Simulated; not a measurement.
NaYS$_{2}$:
```
CELL_PARAMETERS angstrom
      1.98778     1.14765     6.61950
     -1.98778     1.14765     6.61950
      0.00000    -2.29529     6.61950
ATOMIC_POSITIONS crystal
  Na 0.00000 0.00000 0.00000
  Y  0.50000 0.50000 0.50000
  S  0.24282 0.24282 0.24282
  S  0.75718 0.75718 0.75718
```

Relaxed with r²SCAN. Special points in fractions of this cell's reciprocal vectors: Γ (0.000, 0.000, 0.000); T (0.500, 0.500, 0.500); H2 (0.813, 0.187, 0.500); H0 (0.500, -0.187, 0.187); L (0.500, 0.000, 0.000); S0 (0.343, -0.343, 0.000); S2 (0.657, 0.000, 0.343); F (0.500, 0.000, 0.500).

### Question
List the band energies nearest the valence-band maximum at these points for plane-wave PAW r²SCAN.

### Answer
In eV from the valence-band maximum; about four levels below and three above (degenerate sets whole), none deeper than 8.9 eV; points with the same levels are listed once.

```json
[
 {"k": "Γ", "below": "-1.60 -1.60 -0.12 0.00 0.00", "above": "3.96 3.96 4.44"},
 {"k": "T", "below": "-1.54 -1.54 -1.46 -0.11 -0.11", "above": "4.00 4.00 4.26"},
 {"k": "H2", "below": "-2.09 -1.62 -1.22 -0.94", "above": "4.24 4.70 5.26"},
 {"k": "L", "below": "-1.82 -1.53 -1.09 -0.70", "above": "3.20 5.75 5.80"},
 {"k": "S0", "below": "-2.23 -1.57 -1.26 -0.97", "above": "4.27 4.96 5.01"},
 {"k": "F", "below": "-1.43 -1.23 -0.85 -0.83", "above": "2.71 5.77 5.82"}
]
```

Space group R-3m. The first step of the workflow began from a Materials Project structure, measured or hypothetical; the Crystallography Open Database files this formula in space group No. 166, but the cells were not matched. Whether it is the stable phase at ambient conditions was not checked. The r²SCAN relaxation kept the symmetry of its start; its stability against distortions is not shown here. No spin polarisation was allowed. Spin–orbit coupling is left out wherever it is not named.

Potentials: the later of the program's two PAW sets.
